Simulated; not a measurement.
BP (zinc blende, F-43m) under volume change, the unnamed program at the r²SCAN level (PAW), scaled uniformly.

| V (Å³/atom) | E − E(relaxed) (meV/atom) | P (GPa) | gap on the k-mesh (eV) |
|---|---|---|---|
| 10.621 | 57.9 | 19.03 | 1.29 |
| 10.971 | (withheld) | (withheld) | (withheld) |
| 11.321 | 5.8 | 5.45 | 1.37 |
| 11.671 | 0.0 | -0.01 | 1.42 |
| 12.021 | (withheld) | (withheld) | (withheld) |
| 12.371 | 20.3 | -8.85 | 1.49 |
| 12.722 | 43.6 | -12.41 | 1.53 |

Question: Complete the blanks.

Answer: 
- 12.021, E − E(relaxed) (meV/atom): 5.3
- 12.021, P (GPa): -4.75
- 12.021, gap on the k-mesh (eV): 1.45
- 10.971, E − E(relaxed) (meV/atom): 24.4
- 10.971, P (GPa): 11.76
- 10.971, gap on the k-mesh (eV): 1.33

Question: What does a third-order Birch–Murnaghan fit give for V₀, B₀ and B′?

Answer: V₀ = 11.67 Å³/atom, B₀ = 169 GPa, B′ = 3.8.

Question: How does the gap respond to pressure near equilibrium?

Answer: dE_g/d ln V ≈ 1.3 eV, so dE_g/dP = −(dE_g/d ln V)/B₀ ≈ -7.8 meV/GPa (for the gap sampled on this mesh).

The cell was relaxed with r²SCAN under the symmetry of its start; phonons on a q-mesh show no instability.

Potentials: the later of the program's two PAW sets.
